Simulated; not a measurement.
Zr$_{2}$InN in space group P6_3/mmc (No. 194; Zr on 4f, In on 2d, N on 2a), PBEsol in a plane-wave PAW code, all energies at zero smearing, with the estimated change up to a 700 eV cutoff added, with one set of potentials and settings (totals compare only within such a set). Cell of 8 atoms (4 Zr, 2 In, 2 N): -28332.085 eV.

```
element              reference phase  E (eV/atom)
-------  ---------------------------  -----------
Zr       P6/mmm, 3 atoms in the cell   -4128.6456
In       I4/mmm, 1 atoms in the cell   -5525.4106
N         P2_13, 8 atoms in the cell    -378.4882
```

Formation energy per atom, worked out: (-28332.085 − 4×(-4128.6456) − 2×(-5525.4106) − 2×(-378.4882))/8 = -1.213 eV/atom (-117 kJ per mol of atoms), at 0 K, without zero-point energy or fitted corrections.

The first step of the workflow began from a Materials Project structure, measured or hypothetical; the Crystallography Open Database copy checked does not list it. Whether it is the stable phase at ambient conditions was not checked. The cell was relaxed with PBEsol under the symmetry of its start; of distortions, only those at the zone centre were tested. No spin polarisation was allowed. The references are the lowest solids computed at this level, not always the standard phases (solids in place of the gases).

Potentials: the later of the program's two PAW sets.
